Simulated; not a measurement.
Name crystals whose computed values (PBEsol in a plane-wave PAW code) fall in these windows: HSE06 gap (eV) 0.84 to 1.0; G_Hill (GPa) 37 to 46.



```tsv
crystal	HSE06 gap (eV)	G_Hill (GPa)
Sr3SbN, anti-perovskite	0.93	41.4
Sr3BiN, anti-perovskite	0.91	39.9
```
Others may fit too.

Standing as an ambient phase not checked: Sr3SbN, anti-perovskite; Sr3BiN, anti-perovskite. All cells were relaxed under the symmetry of their starts (and spin orders); stability against distortions was not tested throughout. Spin–orbit coupling is left out wherever it is not named.

Potentials: the later of the program's two PAW sets.
